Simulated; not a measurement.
## AcVO₄ in the zircon structure

Computed with an electronic-structure code (plane waves, PAW, 600 eV cutoff): PBE, scalar-relativistic, no spin polarisation, 4×4×4 k-mesh, Gaussian smearing of 0.05 eV. The datasets are the program's generated set soft_2.

```xyz
12
Lattice="-3.8521 3.8521 3.3604 3.8521 -3.8521 3.3604 3.8521 3.8521 -3.3604" Properties=species:S:1:pos:R:3 pbc="T T T"
V     0.0000    0.0000    3.3604
V     3.8521    0.0000    1.6802
Ac    0.0000    3.8521    1.6802
Ac    0.0000    0.0000    0.0000
O     3.8521    2.5158   -1.0931
O     3.8521    1.3363    2.7733
O     3.8521   -1.3363    2.7733
O     0.0000    1.3363    2.2673
O     1.3363    0.0000    4.4535
O     5.1884    0.0000    0.5871
O     2.5158    0.0000    0.5871
O     2.5158    3.8521    1.0931
```

The start was a prototype's sites filled with these elements, not a measured cell.

The cell above was scaled in volume, and shape and atoms were relaxed at each volume within its symmetry. Energies are counted from the cell above.

```
V (Å³/atom)  ΔE (meV/atom)  P from the stress (GPa)
     15.707          16.42                     6.14
     15.957           8.37                     4.23
     16.289           1.99                     1.97
     16.621           0.00                     0.00
     16.954           1.81                    -1.70
     17.286           6.88                    -3.15
     17.785          19.51                    -4.89
     18.284          36.81                    -6.17
```

Problem. Do the energies and the pressures agree? Compare −ΔE/ΔV between neighbouring points (1 meV/Å³ = 0.1602 GPa) with the mean of their pressures.

Solution. 
```
interval (Å³/atom)  −ΔE/ΔV (GPa)  mean P (GPa)
    15.71 to 15.96           5.2           5.2
    15.96 to 16.29           3.1           3.1
    16.29 to 16.62           1.0           1.0
    16.62 to 16.95          -0.9          -0.9
    16.95 to 17.29          -2.4          -2.4
    17.29 to 17.78          -4.1          -4.0
    17.78 to 18.28          -5.6          -5.5
```
They differ by 0.04 GPa at most.

Problem. What do the two routes give for V0, B0 and B0′?

Solution. A third-order Birch–Murnaghan fit of the energies: V0 = 16.62 Å³/atom, B0 = 91 GPa, B0′ = 6.9. A polynomial of P in ln V, with B = −dP/d ln V at P = 0: V0 = 16.62 Å³/atom, B0 = 92 GPa, B0′ = 6.4. B0′ isn't converged to its last digit.

B0·V0 = 91.0 GPa × 16.62 Å³ = 9.43 eV/atom sets the scale: near the minimum ΔE ≈ ½ B0 V0 x², with x = V/V0 − 1, and a pressure of 0.9 GPa squeezes the volume by about 1 %. At the ends of the curve: x = −5.5 % predicts 14.2 meV/atom and the run gives 16.4; x = +10.0 % predicts 47.4 meV/atom and the run gives 36.8. The lopsidedness is anharmonic: atoms resist being pushed together more than being pulled apart.

These numbers lack spin–orbit coupling.

Wall times with 12 atoms in the input, where recorded: PBE single point, 20 s; PBE fixed-volume relaxation (7 runs), 19 to 24 s each. They ran on 8 threads (processor not recorded). Each time covers all that its run computed. The program was a development build.
